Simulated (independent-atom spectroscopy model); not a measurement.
# CrCo₂N₃: electron backscattering and penetration

Material: CrCo₂N₃, density 6.065 g/cm³ (from a DFT-relaxed cell). Simulated by single-scattering Monte Carlo in a thick homogeneous target (6000 tracks per energy, so values carry statistical noise): Dirac partial-wave elastic cross sections of free atoms and continuous slowing down by the Joy-Luo formula, without straggling or secondary electrons. Tracks are followed down to 3 % of the beam energy or 100 eV, whichever is larger.

Beam tilt 30° from the normal.

```tsv
beam (keV)	backscatter coefficient	mean exit energy / beam energy	depth holding 99 % of tracks (nm)	median deposition depth (nm)	radius holding 90 % of exits (nm)
10	0.28	0.67	440	140	270
25	0.29	0.68	2100	670	1300
30	0.28	0.67	2800	910	1800
```

Run: 2.0 s of CPU time on 1 thread of Intel(R) Xeon(R) Processor @ 2.60GHz (shared host), peak memory 0.87 GiB.
